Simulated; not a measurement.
Geometry optimisation: input, command and trajectory.

```yaml
crystal:
  lattice:
    - [0.0, 0.0, -5.4257160004]
    - [6.5479915768, 0.0, 0.0]
    - [0.0, -6.5479915768, 0.0]
  atoms:
    - { symbol: Tl, position: [0.0, 0.6638249698, 0.1638249698] }
    - { symbol: Tl, position: [0.5, 0.1638249698, 0.6638249698] }
    - { symbol: Tl, position: [0.5, 0.6638249698, 0.8361750302] }
    - { symbol: Al, position: [0.0, 0.1638249698, 0.3361750302] }
    - { symbol: Tl, position: [1.0, 0.8361750302, 0.6638249698] }
    - { symbol: Al, position: [0.5, 0.3361750302, 0.1638249698] }
    - { symbol: Tl, position: [0.5, 0.8361750302, 0.3361750302] }
    - { symbol: Tl, position: [0.0, 0.3361750302, 0.8361750302] }
    - { symbol: Cu, position: [0.75, 0.0, 0.0] }
    - { symbol: Cu, position: [0.25, 0.5, 0.5] }
    - { symbol: Cu, position: [0.25, 0.0, 0.0] }
    - { symbol: Cu, position: [0.75, 0.5, 0.5] }
basis:
  ecutwfc: 420
kpoints:
  mp_grid: { grid: [8, 6, 6] }
hamiltonian:
  xc: pbesol
scf:
  occupations: { method: gaussian, width: 0.1 }
output:
  forces: true
  stress: true
  eigenvalues: true
relax:
  adjacent_minimum: "off"
  f_tol: 0.015
  max_steps: 60
  cell: { stress_tol: 0.15 }
```

```bash
dft run input.yaml --threads 2 --pin off --max-ram 5120MiB --backend cpu --events-out ev --progress --plain --runs-dir out
```

All numbers below come from an electronic-structure code, DFT PBEsol, scalar-relativistic, plane waves, PAW.

Of 10 frames 10 are shown, positions in Å and forces in eV/Å; the SCF threshold varies from step to step. Steps run on the plane waves of an earlier cell, with a Pulay correction in the pressure. The basis is chosen afresh for the last frame, the zero of the energies, and at times for earlier ones too; energy and pressure step there, also at an unchanged geometry.

```xyz
12
Lattice="0.0000 0.0000 -5.4257 6.5480 0.0000 0.0000 0.0000 -6.5480 0.0000" Properties=species:S:1:pos:R:3:forces:R:3 pbc="T T T" step=1 free_energy_over_end_meV_per_atom=60.43 pressure_GPa=0.66
Tl    4.3467   -1.0727    0.0000   -0.1541   -0.0787    0.0000
Tl    1.0727   -4.3467   -2.7129    0.0787    0.1541    0.0000
Tl    4.3467   -5.4753   -2.7129   -0.3735   -0.3735    0.0000
Al    1.0727   -2.2013    0.0000    0.3755    0.3755    0.0000
Tl    5.4753   -4.3467   -5.4257    0.3735    0.3735    0.0000
Al    2.2013   -1.0727   -2.7129   -0.3755   -0.3755    0.0000
Tl    5.4753   -2.2013   -2.7129    0.1541    0.0787    0.0000
Tl    2.2013   -5.4753    0.0000   -0.0787   -0.1541    0.0000
Cu    0.0000    0.0000   -4.0693    0.5157   -0.5157    0.0000
Cu    3.2740   -3.2740   -1.3564   -0.5157    0.5157    0.0000
Cu    0.0000    0.0000   -1.3564    0.5157   -0.5157    0.0000
Cu    3.2740   -3.2740   -4.0693   -0.5157    0.5157    0.0000
12
Lattice="0.0000 0.0000 -5.4344 6.5837 0.0380 0.0000 -0.0380 -6.5837 0.0000" Properties=species:S:1:pos:R:3:forces:R:3 pbc="T T T" step=2 free_energy_over_end_meV_per_atom=25.18 pressure_GPa=-0.52
Tl    4.3524   -1.0566    0.0000    0.1312    0.0997    0.0000
Tl    1.0566   -4.3524   -2.7172   -0.0997   -0.1312    0.0000
Tl    4.1994   -5.6192   -2.7172    0.0388    0.0388    0.0000
Al    1.2052   -2.0677    0.0000    0.1635    0.1635    0.0000
Tl    5.6192   -4.1994   -5.4344   -0.0388   -0.0388    0.0000
Al    2.0677   -1.2052   -2.7172   -0.1635   -0.1635    0.0000
Tl    5.5042   -2.1783   -2.7172   -0.1312   -0.0997    0.0000
Tl    2.1783   -5.5042    0.0000    0.0997    0.1312    0.0000
Cu    0.0556   -0.0556   -4.0758    0.2860   -0.2860    0.0000
Cu    3.2172   -3.2172   -1.3586   -0.2860    0.2860    0.0000
Cu    0.0556   -0.0556   -1.3586    0.2860   -0.2860    0.0000
Cu    3.2172   -3.2172   -4.0758   -0.2860    0.2860    0.0000
12
Lattice="0.0000 0.0000 -5.3758 6.5472 0.0768 0.0000 -0.0768 -6.5472 0.0000" Properties=species:S:1:pos:R:3:forces:R:3 pbc="T T T" step=3 free_energy_over_end_meV_per_atom=12.23 pressure_GPa=2.36
Tl    4.3881   -0.9692    0.0000    0.1616    0.0543    0.0000
Tl    0.9692   -4.3881   -2.6879   -0.0543   -0.1616    0.0000
Tl    4.1411   -5.5645   -2.6879    0.0716    0.0716    0.0000
Al    1.2809   -1.9543    0.0000   -0.1180   -0.1180    0.0000
Tl    5.5645   -4.1411   -5.3758   -0.0716   -0.0716    0.0000
Al    1.9543   -1.2809   -2.6879    0.1180    0.1180    0.0000
Tl    5.3944   -2.1891   -2.6879   -0.1616   -0.0543    0.0000
Tl    2.1891   -5.3944    0.0000    0.0543    0.1616    0.0000
Cu    0.1901   -0.1901   -4.0318   -0.1574    0.1574    0.0000
Cu    3.0451   -3.0451   -1.3439    0.1574   -0.1574    0.0000
Cu    0.1901   -0.1901   -1.3439   -0.1574    0.1574    0.0000
Cu    3.0451   -3.0451   -4.0318    0.1574   -0.1574    0.0000
12
Lattice="0.0000 0.0000 -5.3645 6.7076 -0.0902 0.0000 0.0902 -6.7076 0.0000" Properties=species:S:1:pos:R:3:forces:R:3 pbc="T T T" step=4 free_energy_over_end_meV_per_atom=2.88 pressure_GPa=-0.47
Tl    4.5618   -1.0689    0.0000   -0.0143    0.0314    0.0000
Tl    1.0689   -4.5618   -2.6823   -0.0314    0.0143    0.0000
Tl    4.4036   -5.7931   -2.6823   -0.0262   -0.0262    0.0000
Al    1.3908   -2.0081    0.0000   -0.0392   -0.0392    0.0000
Tl    5.7931   -4.4036   -5.3645    0.0262    0.0262    0.0000
Al    2.0081   -1.3908   -2.6823    0.0392    0.0392    0.0000
Tl    5.5447   -2.4202   -2.6823    0.0143   -0.0314    0.0000
Tl    2.4202   -5.5447    0.0000    0.0314   -0.0143    0.0000
Cu    0.2367   -0.2367   -4.0234   -0.0118    0.0118    0.0000
Cu    3.1622   -3.1622   -1.3411    0.0118   -0.0118    0.0000
Cu    0.2367   -0.2367   -1.3411   -0.0118    0.0118    0.0000
Cu    3.1622   -3.1622   -4.0234    0.0118   -0.0118    0.0000
12
Lattice="0.0000 0.0000 -5.3727 6.6760 -0.1297 0.0000 0.1297 -6.6760 0.0000" Properties=species:S:1:pos:R:3:forces:R:3 pbc="T T T" step=5 free_energy_over_end_meV_per_atom=1.62 pressure_GPa=-0.22
Tl    4.5353   -1.0814    0.0000    0.0236   -0.0202    0.0000
Tl    1.0814   -4.5353   -2.6864    0.0202   -0.0236    0.0000
Tl    4.4132   -5.7953   -2.6864   -0.0326   -0.0326    0.0000
Al    1.3799   -2.0229    0.0000   -0.0153   -0.0153    0.0000
Tl    5.7953   -4.4132   -5.3727    0.0326    0.0326    0.0000
Al    2.0229   -1.3799   -2.6864    0.0153    0.0153    0.0000
Tl    5.5436   -2.4511   -2.6864   -0.0236    0.0202    0.0000
Tl    2.4511   -5.5436    0.0000   -0.0202    0.0236    0.0000
Cu    0.2295   -0.2295   -4.0295    0.0288   -0.0288    0.0000
Cu    3.1733   -3.1733   -1.3432   -0.0288    0.0288    0.0000
Cu    0.2295   -0.2295   -1.3432    0.0288   -0.0288    0.0000
Cu    3.1733   -3.1733   -4.0295   -0.0288    0.0288    0.0000
12
Lattice="0.0000 0.0000 -5.3840 6.6576 -0.1957 0.0000 0.1957 -6.6576 0.0000" Properties=species:S:1:pos:R:3:forces:R:3 pbc="T T T" step=6 free_energy_over_end_meV_per_atom=0.73 pressure_GPa=0.15
Tl    4.5442   -1.1144    0.0000    0.0142   -0.0070    0.0000
Tl    1.1144   -4.5442   -2.6920    0.0070   -0.0142    0.0000
Tl    4.4387   -5.8413   -2.6920    0.0086    0.0086    0.0000
Al    1.3855   -2.0412    0.0000    0.0111    0.0111    0.0000
Tl    5.8413   -4.4387   -5.3840   -0.0086   -0.0086    0.0000
Al    2.0412   -1.3855   -2.6920   -0.0111   -0.0111    0.0000
Tl    5.5401   -2.5080   -2.6920   -0.0142    0.0070    0.0000
Tl    2.5080   -5.5401    0.0000   -0.0070    0.0142    0.0000
Cu    0.2506   -0.2506   -4.0380    0.0133   -0.0133    0.0000
Cu    3.1760   -3.1760   -1.3460   -0.0133    0.0133    0.0000
Cu    0.2506   -0.2506   -1.3460    0.0133   -0.0133    0.0000
Cu    3.1760   -3.1760   -4.0380   -0.0133    0.0133    0.0000
12
Lattice="0.0000 0.0000 -5.4004 6.6784 -0.2995 0.0000 0.2995 -6.6784 0.0000" Properties=species:S:1:pos:R:3:forces:R:3 pbc="T T T" step=7 free_energy_over_end_meV_per_atom=0.42 pressure_GPa=0.03
Tl    4.5961   -1.1689    0.0000    0.0190   -0.0124    0.0000
Tl    1.1689   -4.5961   -2.7002    0.0124   -0.0190    0.0000
Tl    4.5256   -5.9412   -2.7002    0.0082    0.0082    0.0000
Al    1.4575   -2.0314    0.0000   -0.0091   -0.0091    0.0000
Tl    5.9412   -4.5256   -5.4004   -0.0082   -0.0082    0.0000
Al    2.0314   -1.4575   -2.7002    0.0091    0.0091    0.0000
Tl    5.5712   -2.6195   -2.7002   -0.0190    0.0124    0.0000
Tl    2.6195   -5.5712    0.0000   -0.0124    0.0190    0.0000
Cu    0.2840   -0.2840   -4.0503    0.0035   -0.0035    0.0000
Cu    3.2049   -3.2049   -1.3501   -0.0035    0.0035    0.0000
Cu    0.2840   -0.2840   -1.3501    0.0035   -0.0035    0.0000
Cu    3.2049   -3.2049   -4.0503   -0.0035    0.0035    0.0000
12
Lattice="0.0000 0.0000 -5.3956 6.6824 -0.3034 0.0000 0.3034 -6.6824 0.0000" Properties=species:S:1:pos:R:3:forces:R:3 pbc="T T T" step=8 free_energy_over_end_meV_per_atom=0.40 pressure_GPa=0.07
Tl    4.6094   -1.1745    0.0000   -0.0263    0.0025    0.0000
Tl    1.1745   -4.6094   -2.6978   -0.0025    0.0263    0.0000
Tl    4.5354   -5.9433   -2.6978   -0.0019   -0.0019    0.0000
Al    1.4571   -2.0358    0.0000   -0.0048   -0.0048    0.0000
Tl    5.9433   -4.5354   -5.3956    0.0019    0.0019    0.0000
Al    2.0358   -1.4571   -2.6978    0.0048    0.0048    0.0000
Tl    5.5659   -2.6218   -2.6978    0.0263   -0.0025    0.0000
Tl    2.6218   -5.5659    0.0000    0.0025   -0.0263    0.0000
Cu    0.2878   -0.2878   -4.0467    0.0068   -0.0068    0.0000
Cu    3.2051   -3.2051   -1.3489   -0.0068    0.0068    0.0000
Cu    0.2878   -0.2878   -1.3489    0.0068   -0.0068    0.0000
Cu    3.2051   -3.2051   -4.0467   -0.0068    0.0068    0.0000
12
Lattice="0.0000 0.0000 -5.3945 6.6882 -0.3129 0.0000 0.3129 -6.6882 0.0000" Properties=species:S:1:pos:R:3:forces:R:3 pbc="T T T" step=9 free_energy_over_end_meV_per_atom=0.37 pressure_GPa=-0.01
Tl    4.6109   -1.1804    0.0000    0.0002    0.0009    0.0000
Tl    1.1804   -4.6109   -2.6972   -0.0009   -0.0002    0.0000
Tl    4.5476   -5.9541   -2.6972    0.0019    0.0019    0.0000
Al    1.4569   -2.0436    0.0000   -0.0022   -0.0022    0.0000
Tl    5.9541   -4.5476   -5.3945   -0.0019   -0.0019    0.0000
Al    2.0436   -1.4569   -2.6972    0.0022    0.0022    0.0000
Tl    5.5779   -2.6331   -2.6972   -0.0002   -0.0009    0.0000
Tl    2.6331   -5.5779    0.0000    0.0009    0.0002    0.0000
Cu    0.2923   -0.2923   -4.0458    0.0009   -0.0009    0.0000
Cu    3.2083   -3.2083   -1.3486   -0.0009    0.0009    0.0000
Cu    0.2923   -0.2923   -1.3486    0.0009   -0.0009    0.0000
Cu    3.2083   -3.2083   -4.0458   -0.0009    0.0009    0.0000
12
Lattice="0.0000 0.0000 -5.3945 6.6882 -0.3129 0.0000 0.3129 -6.6882 0.0000" Properties=species:S:1:pos:R:3:forces:R:3 pbc="T T T" step=10 free_energy_over_end_meV_per_atom=0.00 pressure_GPa=0.01
Tl    4.6109   -1.1804    0.0000    0.0003    0.0011    0.0000
Tl    1.1804   -4.6109   -2.6972   -0.0011   -0.0003    0.0000
Tl    4.5476   -5.9541   -2.6972    0.0019    0.0019    0.0000
Al    1.4569   -2.0436    0.0000   -0.0020   -0.0020    0.0000
Tl    5.9541   -4.5476   -5.3945   -0.0019   -0.0019    0.0000
Al    2.0436   -1.4569   -2.6972    0.0020    0.0020    0.0000
Tl    5.5779   -2.6331   -2.6972   -0.0003   -0.0011    0.0000
Tl    2.6331   -5.5779    0.0000    0.0011    0.0003    0.0000
Cu    0.2923   -0.2923   -4.0458    0.0012   -0.0012    0.0000
Cu    3.2083   -3.2083   -1.3486   -0.0012    0.0012    0.0000
Cu    0.2923   -0.2923   -1.3486    0.0012   -0.0012    0.0000
Cu    3.2083   -3.2083   -4.0458   -0.0012    0.0012    0.0000
```

Time: 7.5 min on 2 threads of Intel(R) Xeon(R) Platinum 8488C (Sapphire Rapids), on a shared host, peak memory 1.3 GiB.

Spin–orbit coupling is left out, which can shift energies with elements as heavy as these.